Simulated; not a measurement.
ethylene glycol on a (111) slab of Si (Fd-3m (No. 227)), 6 planes, outer planes Si (top) and Si (bottom), 1 a cell of 50.9 Å², relaxed and still whole (its atoms last):

```
CELL_PARAMETERS angstrom
7.66719 0.00000 0.00000
-3.83359 6.63998 0.00000
0.00000 0.00000 27.48056
ATOMIC_POSITIONS crystal
Si 0.66667 0.33333 0.29111
Si 0.66667 0.83333 0.29111
Si 0.16667 0.33333 0.29111
Si 0.16667 0.83333 0.29111
Si 0.50000 0.50000 0.31959
Si 0.50000 0.00000 0.31959
Si 0.00000 0.50000 0.31959
Si 0.00000 0.00000 0.31959
Si 0.00000 0.50000 0.40502
Si 0.00000 0.00000 0.40502
Si 0.50000 0.50000 0.40502
Si 0.50000 0.00000 0.40502
Si 0.83280 0.66695 0.43228
Si 0.83349 0.16642 0.43288
Si 0.33372 0.66647 0.43333
Si 0.33329 0.16697 0.43241
Si 0.34326 0.65894 0.52036
Si 0.32392 0.17409 0.51879
Si 0.82403 0.67208 0.51870
Si 0.84257 0.15755 0.51976
Si 0.16728 0.82925 0.53896
Si 0.16415 0.33590 0.55528
Si 0.66710 0.83543 0.55482
Si 0.66795 0.32812 0.53245
O 0.13406 0.09248 0.65424
C 0.33403 0.12138 0.65347
C 0.31369 0.91793 0.64009
O 0.13944 0.82016 0.60710
H 0.13166 0.18973 0.62966
H 0.42566 0.23639 0.62617
H 0.40522 0.17107 0.68934
H 0.44583 0.93037 0.62122
H 0.27570 0.81678 0.67142
H 0.06172 0.88986 0.61839
```

Level of theory: DFT PBE+D3(BJ), scalar-relativistic, plane waves, PAW. Cutoff 420 eV; k points 3×3×1 on the computed 34-atom cell (Γ-centred); Gaussian smearing, width 0.05 eV; no spin polarisation. A dipole correction removes the field between periodic images along c.

It binds with 1.46 eV a molecule against the clean slab and the free molecule (no zero-point or thermal terms); its shortest contact is O–Si 1.88 Å. Take first-order desorption with no barrier to adsorption, no reaction on the face and an assumed prefactor of 10^13 s⁻¹.

Q: How long does a molecule stay at 573 K?

A: τ = ν⁻¹·exp(E/k_BT) with k_BT = 0.0494 eV: E/k_BT = 29.6, so τ ≈ 7×10^-1 s. It leaves within a purge of seconds.

Q: Where does its peak lie in a desorption experiment heated at 5 K/s?

A: The peak obeys E/(k_B·T_p²) = (ν/β)·exp(−E/k_BT_p). Solving gives T_p ≈ 543 K (E/k_BT_p = 31.2). An error of 0.1 eV in E moves it by about 37 K, and larger molecules have larger prefactors, which lowers it.

Q: Is this physisorption or chemisorption?

A: The contact of 1.88 Å is 1.06 times the sum of covalent radii, and deformation and lateral interaction add up to +0.31 eV. This is chemisorption.

The clean reference is an ideal cut relaxed in this small cell. Real faces with dangling bonds reconstruct or are passivated, and a lower clean face would weaken the binding, shorten τ and lower T_p.

The molecule may also break up before it leaves, which wasn't tried.

Spin polarisation was left out, and a magnetic state may lie lower. An atom lies near a switch of its D3 coefficient C6 between reference coordination numbers, so the dispersion energy changes steeply there and can make or shift the minimum.

Wall-clock times, where recorded: PBE+D3(BJ) cell relaxation (2 atoms), 4.2 s on 2 threads of AMD EPYC 7R43 (Zen 3); PBE+D3(BJ) single point (3 runs, 10 to 34 atoms), 13 to 58 s each on 2 threads of Arm Neoverse V1; PBE+D3(BJ) relaxation (4 runs, 10 to 34 atoms), 35 s to 30 min each on 2 to 4 threads of Arm Neoverse V1. Launch command of the longest: `dft run input.yaml --threads 2 --pin off --max-ram 6144MiB --backend cpu --events-out ev --progress --plain --runs-dir out`. Each time covers all that its run computed. The hosts were shared, so the times are rough. The program was a development build.
